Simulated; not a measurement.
GeO2:
```cif
data_Ge2O4
_chemical_formula_sum 'Ge2 O4'
_space_group_name_H-M_alt 'P 1'
_space_group_IT_number 1
_cell_length_a 4.42833
_cell_length_b 4.42833
_cell_length_c 2.88437
_cell_angle_alpha 90.000
_cell_angle_beta 90.000
_cell_angle_gamma 90.000
loop_
_space_group_symop_operation_xyz
  'x, y, z'
loop_
_atom_site_label
_atom_site_type_symbol
_atom_site_fract_x
_atom_site_fract_y
_atom_site_fract_z
_atom_site_occupancy
Ge1 Ge 0.50000 0.50000 0.50000 1
Ge2 Ge 0.00000 0.00000 0.00000 1
O1 O 0.69370 0.69370 0.00000 1
O2 O 0.30630 0.30630 0.00000 1
O3 O 0.80630 0.19370 0.50000 1
O4 O 0.19370 0.80630 0.50000 1
```

Relaxed with PBEsol.

Q: Decompose the optical modes at the zone centre into irreducible representations, and say which are infrared and Raman allowed.

A: Point group 4/mmm: Γ_opt = A1g + A2g + A2u + B1g + 2B1u + B2g + Eg + 3Eu. Infrared: A2u, Eu. Raman: A1g, B1g, B2g, Eg.

Q: Assign frequencies (DFPT, DFT-PBEsol with PAW potentials; without the LO–TO term).

A: B1g 148, B1u 202, Eu 287, Eu 348, A2g 436, A2u 490, Eg 507, Eu 624, B1u 627, A1g 671, B2g 817 cm⁻¹.

Subscripts of B labels follow the axes of the standard setting.

Space group P4_2/mnm (rutile). The PBEsol relaxation kept the symmetry of its start; phonons on a q-mesh show no instability.

Potentials: the earlier of the program's two PAW sets. The files were generated under PBE; for other functionals the program regenerates the frozen cores, and for LDA and PBEsol the local potential too.
